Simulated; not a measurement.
Input file for the unnamed code:

Unnamed-code input:
```yaml
crystal:
  lattice:
    - [-2.9028150376, 2.9028150376, 1.5530537619]
    - [2.9028150376, -2.9028150376, 1.5530537619]
    - [2.9028150376, 2.9028150376, -1.5530537619]
  atoms:
    - { symbol: Sn, position: [0.75, 0.25, 0.5] }
    - { symbol: Sn, position: [0.0, 0.0, 0.0] }
kpoints:
  mp_grid: { grid: [15, 15, 15] }
  band_path:
    path:
      - [[0.0, 0.0, 0.0], [0.0, 0.0, 0.5], [-0.5, 0.5, 0.5], [0.0, 0.0, 0.0], [0.3215606473, 0.3215606473, -0.3215606473]]  # Γ-X-M-Γ-Z
      - [[-0.3215606473, 0.6784393527, 0.3215606473], [-0.5, 0.5, 0.5]]  # Z_0-M
      - [[0.0, 0.0, 0.5], [0.25, 0.25, 0.25], [0.0, 0.5, 0.0], [0.0, 0.0, 0.0]]  # X-P-N-Γ
    npoints: 14
basis: { xc_grid: 2 }
hamiltonian:
  xc: lda
  pseudopotentials: { kind: paw }
scf:
  n_extra_bands: 8
  convergence: { dr2_threshold: 0.0000000001 }
  occupations: { method: gaussian, width: 0.1 }
checkpoint: { write: metal.run }
output:
  forces: true
  stress: true
  eigenvalues: true
  cutoff_correction: 700 eV
  dos:
    e_range: [-15.0, 12.0]
    de: 0.05
    nscf_kmesh: { grid: [23, 23, 23] }
    projected: { site_lists: { cell: [Sn] } }
```

Output (shortened):

```
Pseudopotentials: kind: paw
Pseudopotential: Sn, paw, valence charge 14
Functional definition: SPW92
Crystal: 2 atoms, lattice volume = 52.346 Å³
Basis set: ecut = 420 eV, 1037 PW (Γ), exchange–correlation on 60×60×60 points (8 copies of the dense FFT grid, shifted against one another)
Bands: 22, of which v1, the nominal top of the filled ones, is band 14 counted from 1 (13 counted from 0)
Symmetry: 16 space group operations
Space group: I41/amd (ITA 141), of the structure as read, at distance tolerance 3.7e-5 Å
k-points: 288 of 3375
PAW frozen core: Sn, regenerated for the run's functional, and the local potential with it
Initial wavefunctions: pseudopotential atomic-orbital guess
Eigensolver: davidson
Functional: x = slater, c = lda
SCF iter   1: F=—  HF=-11759.078453 eV  |F-HF|=—  |Δ(HF+E_count)|=         —  Δρ=6.66e-3  dr2=1.02e-2  ethr=1.77e-3  ⟨swp⟩=6.3  Hψ=32859  notcnv=0  defer=134
all-band conjugate gradients solve this SCF's bands
preconditioner: auto → Kerker (q_TF=auto, 2.458 Å⁻¹)
SCF iter   2: F=—  HF=-11759.072564 eV  |F-HF|=—  |Δ(HF+E_count)|=   5.89e-3  Δρ=3.64e-3  dr2=3.18e-3  ethr=3.65e-5  ⟨swp⟩=1.4  Hψ=8903  notcnv=0  defer=162
SCF iter   3: F=—  HF=-11759.071467 eV  |F-HF|=—  |Δ(HF+E_count)|=   1.10e-3  Δρ=5.43e-4  dr2=1.99e-4  ethr=1.13e-5  ⟨swp⟩=2.0  Hψ=8445  notcnv=0  defer=162
SCF iter   4: F=—  HF=-11759.071423 eV  |F-HF|=—  |Δ(HF+E_count)|=   4.41e-5  Δρ=5.46e-4  dr2=7.62e-5  ethr=7.11e-7  ⟨swp⟩=2.0  Hψ=9606  notcnv=0  defer=162
SCF iter   5: F=—  HF=-11759.071369 eV  |F-HF|=—  |Δ(HF+E_count)|=   5.39e-5  Δρ=1.34e-4  dr2=5.31e-6  ethr=2.72e-7  ⟨swp⟩=2.0  Hψ=8445  notcnv=0  defer=162
SCF iter   6: F=—  HF=-11759.071366 eV  |F-HF|=—  |Δ(HF+E_count)|=   3.08e-6  Δρ=3.03e-5  dr2=7.84e-7  ethr=1.89e-8  ⟨swp⟩=2.0  Hψ=8475  notcnv=0  defer=162
SCF iter   7: F=—  HF=-11759.071366 eV  |F-HF|=—  |Δ(HF+E_count)|=   1.26e-7  Δρ=1.30e-5  dr2=1.20e-7  ethr=2.80e-9  ⟨swp⟩=1.0  Hψ=5565  notcnv=0  defer=162
SCF iter   8: F=—  HF=-11759.071366 eV  |F-HF|=—  |Δ(HF+E_count)|=   5.66e-8  Δρ=1.62e-6  dr2=1.16e-9  ethr=4.29e-10  ⟨swp⟩=2.0  Hψ=9597  notcnv=0  defer=162
SCF iter   9: F=-11759.071366 eV  HF=-11759.071366 eV  |F-HF|=1.09e-11  |Δ(HF+E_count)|=  5.97e-10  Δρ=1.62e-7  dr2=1.44e-11  ethr=1.00e-12  ⟨swp⟩=8.0  Hψ=37297  notcnv=0
SCF 1 converged in 9 iterations: F = -11759.071366 eV  dr2 = 1.44e-11
NSCF: frozen V_eff on 115 k-points
NSCF: frozen V_eff on 936 k-points
SCF converged after 9 iterations
Free energy (F): -11759.071366 eV
Harris-Foulkes:  -11759.071366 eV  (|F-HF|=1.09e-11)
Internal energy: -11759.067815 eV  (E = F + TS)
E sigma→0 (E₀):  -11759.069591 eV
Entropy (-TS):   -0.003551 eV (-1.775 meV/atom)
Estimated correction to a cutoff of 700 eV: -0.002200 eV
Fermi energy:    10.952524 eV
--- Per-component energies (eV) ---
  E_band       = -157.456336
  E_kinetic    = 376.991517
  E_local      = -1661.100316  (includes V_loc(G=0)·N_el)
  E_nonlocal   = -56.019008
  E_hartree    = 1045.320349
  E_xc         = -759.005496
  E_vxc        = -198.421025  (∫ρ·V_xc dr)
  E_paw        = -7989.269539  (= ΣΔE_a)
  E_vpaw       = -709.547995  (= ΣTr[D̂ρ^β])
  E_aug_tail   = -0.000001  (compensation charges beyond the density's cutoff)
  E_ewald      = -2716.835117
  E_core_change = 0.849796  (= ΣΔE_core)
  E_smearing   = -0.003551  (= −TS)
  E_closure    = 0.000000  (closes the sum)
  Σ components = -11759.071366   (vs F -11759.071366, Δ=0.00e0)
  [band-id]    e_kinetic+e_local+e_nonlocal+2·e_hartree+e_vxc+e_vpaw+e_augmentation_tail = -157.456130   (vs E_band -157.456336, Δ=2.06e-4)
--- Forces (eV/Å), atoms counted from 1 ---
  atom   1  Sn     0.00000000     0.00000000     0.00000000
  atom   2  Sn     0.00000000     0.00000000     0.00000000
  max |Σ_I F_I| component: 6.94e-18 eV/Å
--- Stress (GPa, compression-positive) ---
        0.004332       0.000000       0.000000
        0.000000       0.004332       0.000000
        0.000000       0.000000      -0.002289
  P = ⅓ Tr σ = 0.0021 GPa (0.021 kbar)
  The stress holds the Pulay correction. Without it, at fixed plane waves, as pw.x and ABINIT print it: P = -0.0261 GPa
  The stress includes an estimate of the error left by incomplete SCF convergence (largest component -0.0001 GPa).
--- Band table (eV; the first three rows and the last of 288) ---
  k-point 0: bands = ["-10.6443", "-10.5729", "-10.5151", "-10.5071", "-10.3185", "-10.3185", "-10.3082", "-10.3082", "-10.2207", "-10.1037", "-0.4950", "7.0931", "8.8121", "8.8121", "13.9176", "17.1287", "17.1287", "18.2420", "18.3359", "20.8811", "21.6094", "22.7373"]
  k-point 1: bands = ["-10.6401", "-10.5735", "-10.5173", "-10.5036", "-10.3204", "-10.3167", "-10.3073", "-10.3069", "-10.2231", "-10.1079", "-0.4544", "6.7160", "8.8612", "9.1120", "14.1055", "16.7463", "16.8868", "18.2744", "18.2858", "21.1719", "21.7005", "22.3640"]
  k-point 2: bands = ["-10.6278", "-10.5748", "-10.5233", "-10.4935", "-10.3263", "-10.3117", "-10.3050", "-10.3028", "-10.2302", "-10.1202", "-0.3324", "5.9620", "9.0079", "9.6465", "14.6567", "15.9645", "16.2964", "18.1144", "18.2178", "21.6966", "21.9088", "22.0261"]
  k-point 287: bands = ["-10.5824", "-10.5818", "-10.3708", "-10.3608", "-10.3428", "-10.3396", "-10.3150", "-10.3088", "-10.3033", "-10.3014", "3.0177", "3.1627", "5.9737", "6.1213", "16.4472", "16.4497", "20.0501", "20.2446", "23.2248", "23.5546", "24.4311", "24.4695"]
  band table: 22 of 22 bands, residual norms ≤ 1.0e-3 eV
```

Cost: very roughly 80 core-seconds on shared cores.

Space group I4_1/amd (β-Sn type). The cell was relaxed with LDA under the symmetry of its start. Axis ratios of metals converge slowly with the k-mesh, so a and c are less sure than the volume. Scalar-relativistic: spin–orbit coupling is off unless named, which matters more the heavier the elements.

Potentials: the later of the program's two PAW sets.

The unnamed code is a plane-wave DFT program.
